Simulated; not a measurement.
Below is a relaxed structure of ZnSeO₃. The cell was found from a structure generator's guess, not taken from experiment.

Level of theory: DFT PBE, scalar-relativistic, plane waves, PAW. Cutoff 420 eV, Γ-centred mesh, Gaussian smearing, no spin polarisation.

```
Zn Se O
1.0
     2.97539   -2.73679    0.00000
     2.97539    2.73679    0.00000
    -1.18157    0.00000    4.79062
Zn Se O
1 1 3
Direct
  0.63014 0.63014 0.75748
  0.94976 0.94976 0.39905
  0.66534 0.12256 0.62149
  0.68483 0.68483 0.16420
  0.12256 0.66534 0.62149
```

The zero of energy is the elements' standard structures at the same level (O₂ as a molecule); no fitted shifts are applied.

Question: Find its symmetry and describe it.

Answer: Cm (No. 8). Conventional cell: a = 5.951 Å, b = 5.474 Å, c = 4.934 Å, β = 103.9°. 

Question: How far does it lie from the elements in energy?

Answer: −1.041 eV/atom. It lies below the elements, which doesn't yet make it stable against other compounds or structures.

Question: Is it a metal?

Answer: No, the gap on the 6×6×6 mesh is 3.65 eV.

Question: From what recipe could a structure generator have reached it?

Answer: One such recipe: species swapped into a database cell of TlAgF3 (Cm, No. 8). Other recipes can lead to the same cell.

The last run used a 6×6×6 mesh for its 5-atom cell and Gaussian smearing of 0.02 eV. Kohn–Sham gaps at this level usually fall short of measured ones. The reference form of Se is held partly by dispersion forces, which this level lacks. A structure relaxed within its symmetry needn't be a true minimum.

Wall times with 5 atoms in the input, where recorded: PBE single point (2 runs), 7.6 to 40 s each; PBE cell relaxation (3 runs), 22 s to 9.4 min each. They ran on one thread of Intel Xeon at 2.5 GHz (Skylake/Cascade Lake). Launch command: `dft run input.yaml --threads 1 --pin off --max-ram 2560MiB --backend cpu --events-out ev --progress --plain --runs-dir out`. Each time covers all that its run computed. The hosts were shared, and the program was a development build.
